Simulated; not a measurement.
## PaPb in the CrB-type structure

Computed with an electronic-structure code (plane waves, PAW, 420 eV cutoff): PBE+U (U_eff = 3 eV on Pa 5f), scalar-relativistic, collinear spin, 8×8×6 k-mesh, Gaussian smearing of 0.05 eV; PAW files: the program's generated set soft_2.

```cif
data_structure
_symmetry_space_group_name_H-M 'Cmcm'
_symmetry_Int_Tables_number 63
_cell_length_a 4.4784
_cell_length_b 11.8758
_cell_length_c 4.6700
_cell_angle_alpha 90.000
_cell_angle_beta 90.000
_cell_angle_gamma 90.000
_cell_volume 248.37
loop_
_atom_site_label
_atom_site_type_symbol
_atom_site_symmetry_multiplicity
_atom_site_Wyckoff_symbol
_atom_site_fract_x
_atom_site_fract_y
_atom_site_fract_z
_atom_site_occupancy
Pa1 Pa 4 c 0.50000 0.62589 0.25000 1
Pb1 Pb 4 c 0.50000 0.89707 0.25000 1
```

This is a trial structure made by placing the elements on a prototype's sites, so it needn't be the stable form.

Magnetic state: ferromagnetic, site spin moments Pa 0.99 μB.

**Question.** Which orbitals carry the states at the Fermi level, and how many states are there?

**Answer.** Within 0.1 eV of it: Pa 6d 53 %, Pa 5f 25 %, Pb 6p 17 % (shares among the projected shells; no valence p shell of Pa is among them). The density of states at the Fermi level is about 2.1 states/eV per cell, averaged over 0.3 eV.

Density of states (tetrahedra, averaged over 0.3 eV; states/eV per cell of 4 atoms; energy in eV from the Fermi level; projections on Löwdin-orthogonalised atomic orbitals, summed over sites):

```tsv
E	total	Pa 5f up	Pa 5f down	Pa 6d up	Pa 6d down	Pb 6p
-4.60	0.0	0.0	0.0	0.0	0.0	0.0
-4.30	0.4	0.0	0.0	0.1	0.0	0.2
-4.00	0.9	0.0	0.0	0.1	0.1	0.4
-3.70	1.3	0.0	0.0	0.2	0.2	0.6
-3.40	2.1	0.1	0.0	0.3	0.3	0.9
-3.10	2.8	0.1	0.0	0.5	0.4	1.2
-2.80	3.0	0.3	0.0	0.5	0.4	1.3
-2.50	3.9	0.7	0.1	0.6	0.6	1.5
-2.20	6.4	3.4	0.1	0.7	0.6	1.4
-1.90	5.3	1.5	0.1	1.0	0.7	1.7
-1.60	5.1	0.4	0.1	1.0	1.0	2.3
-1.30	3.2	0.1	0.1	1.3	0.5	1.0
-1.00	5.0	0.2	0.1	1.5	1.7	1.3
-0.70	3.0	0.2	0.1	0.9	1.1	0.6
-0.40	2.3	0.3	0.1	0.7	0.7	0.4
-0.10	2.3	0.3	0.2	0.5	0.7	0.4
0.20	2.6	0.7	0.2	0.7	0.5	0.4
0.50	6.1	2.2	0.8	1.2	1.0	0.6
0.80	9.7	4.8	1.8	0.9	1.4	0.5
1.10	19.9	14.7	3.0	0.9	0.9	0.2
1.40	24.3	10.1	12.3	0.6	0.8	0.2
1.70	19.5	3.4	13.4	1.2	0.6	0.4
2.00	13.9	1.5	7.5	2.0	1.5	0.6
2.30	9.5	0.5	3.4	2.2	2.1	0.6
2.60	6.2	0.2	1.3	1.6	2.1	0.4
2.90	5.0	0.1	0.5	1.8	1.5	0.4
3.20	4.0	0.1	0.3	1.0	1.4	0.5
3.50	2.9	0.1	0.2	0.8	0.7	0.4
3.80	3.1	0.1	0.1	0.9	0.7	0.5
4.10	3.8	0.1	0.1	1.0	1.0	0.9
4.40	4.0	0.0	0.1	0.8	1.0	1.2
4.70	3.9	0.0	0.1	0.7	1.0	1.3
5.00	3.4	0.0	0.1	0.4	0.7	1.2
```

With a Hubbard U or exact exchange the result depends on the state in which the open shell ends, and a lower one can't be excluded. Spin–orbit coupling, which matters for such heavy elements, is left out. Site moments are of spin, integrated over atomic spheres. A U this large suits insulating oxides and halides; in metallic or weakly ionic compounds it tends to overlocalise the f shell and to swell the cell, often by several per cent. Moments, order and f weight that it makes in a metal aren't predictions. The moments were started parallel, and the real magnetic order may be another.

The run behind this (4 atoms in its input, 2 SCF iterations) took 2.8 min of wall time on 2 threads (processor not recorded). The program was a development build.
